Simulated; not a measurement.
Y10Al3Ru: ¹⁰¹Ru nuclear quadrupole resonance

Cell: a measured structure from the Crystallography Open Database (COD), its atoms then relaxed with PBE in this cell.

```xyz
28
Lattice="9.5888 0.0000 0.0000 -4.7944 8.3041 0.0000 0.0000 0.0000 9.5942" Properties=species:S:1:pos:R:3 pbc="T T T"
Y     0.0000    3.4457    0.5706
Y     6.6047    1.7229    5.3677
Y     1.8103    6.5813    0.5706
Y     4.7944    4.8584    5.3677
Y    -1.8103    6.5813    0.5706
Y     2.9841    1.7229    5.3677
Y     1.8103    6.5813    4.2265
Y     6.6047    1.7229    9.0236
Y     0.0000    3.4457    4.2265
Y     2.9841    1.7229    9.0236
Y    -1.8103    6.5813    4.2265
Y     4.7944    4.8584    9.0236
Y     4.7944    0.6724    2.3986
Y     1.8149    4.4883    7.1957
Y     6.6093    3.8159    2.3986
Y     0.0000    7.6317    7.1957
Y     2.9795    3.8159    2.3986
Y    -1.8149    4.4883    7.1957
Y     0.0000    0.0000    0.0000
Y     0.0000    0.0000    4.7971
Al    1.6231    0.9371    2.3986
Al    0.0000    1.8742    7.1957
Al    7.9657    0.9371    2.3986
Al    3.1713    7.3671    7.1957
Al    4.7944    6.4300    2.3986
Al   -3.1713    7.3671    7.1957
Ru    0.0000    5.5361    2.3986
Ru    4.7944    2.7680    7.1957
```

Sites (sets of like atoms) are named by element and the number of their first atom in this list.

Level of theory: DFT, PBE, plane waves and PAW, scalar-relativistic, 550 eV cutoff, Γ-centred 4×4×4 k-points, Fermi–Dirac smearing 0.05 eV.

¹⁰¹Ru: I = 5/2, Q = 457.0 mb (year-2017 value). Static lattice, zero field.

Problem. At which frequencies do the ¹⁰¹Ru NQR lines lie?

Solution. For I = 5/2 and η = 0 the lines are 3|C_Q|/20 and twice that; η pulls their ratio below 2.

```
site   atoms  V_zz (10²¹ V/m²)  C_Q (MHz)     η  line frequencies (MHz)
  Ru  27, 28              7.94       87.8  0.00              13.2, 26.3
```

Problem. And for ⁹⁹Ru (I = 5/2, Q = 79.00 mb) on Ru?

Solution. C_Q scales with Q to 15.2 MHz, with lines at 2.28, 4.55 MHz.

An axis of threefold or higher order runs through Ru, so V_zz lies along it and η is zero.

With no gap above 0.1 eV, as in a metal, the gradients can converge slowly in k. Without spin–orbit coupling (the program notes it for Ru and Y) the gradients can shift by some per cent, and by up to a factor of two, as the program warns. With these PAW files V_zz is typically within 2 to 3 % of all-electron values, but misses above 10 % occur on Ru.

The run took 2.3 min of wall time (4.6 min of CPU time) and 3.1 GiB at its peak, on 2 threads of Arm Neoverse V1 (aarch64; 8 cores open to the job, memory cap 5.0 GiB, no GPU), a shared host with a load of 0.6 a core.
